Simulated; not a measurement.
Method: PBEsol, scalar-relativistic; no spin polarisation; PAW, 600 eV, 8×8×8 k-mesh, Gaussian smearing of 0.05 eV. The datasets are the program's generated set soft_2.

A crystal of composition XBi, relaxed at this level of theory, gives this pattern between 10° and 80°.

Cu Kα1 powder pattern (kinematic, no thermal factors).
2θ (°) (relative intensity): 26.20 (100), 37.39 (81), 46.23 (30), 53.91 (15), 60.90 (41), 67.44 (30), 79.73 (10)

Which lattice and cell does the pattern come from?

Cubic, space group Fm-3m (No. 225), a = 6.798 Å, b = 6.798 Å, c = 6.798 Å, α = 90.00°, β = 90.00°, γ = 90.00°. The line positions fix the lattice at most, not the space group, and lines under 1 % of the strongest aren't listed; this is the group of the computed cell.

A compound XBi has these computed properties.

```json
{
  "Band gap": "zero (metallic)",
  "Density of states at the Fermi level": "0.07 states/(eV·atom) (so small a value isn't resolved on this mesh)",
  "f electrons (orthogonalised atomic orbitals)": "X 0.37",
  "Formation energy from the elements (0 K, uncorrected)": "-1.02 eV/atom",
  "Bulk modulus (Birch–Murnaghan)": "48 GPa",
  "Pressure derivative B0′": "3.9"
}
```

Sites: X on 4b, Bi on 4a.

Which element is X?
A. Pa
B. Fr
C. Ra
D. Ac

D. X is Ac, so the compound is AcBi.

The start was a prototype's sites filled with these elements, not a measured cell.

These numbers lack spin–orbit coupling.

Wall-clock times with 2 atoms in the input, where recorded: PBEsol fixed-volume relaxation (4 runs), 11 to 12 s each; PBEsol single point, 15 s. They ran on 4 threads (processor not recorded). Each time covers all that its run computed. The program was a development build.
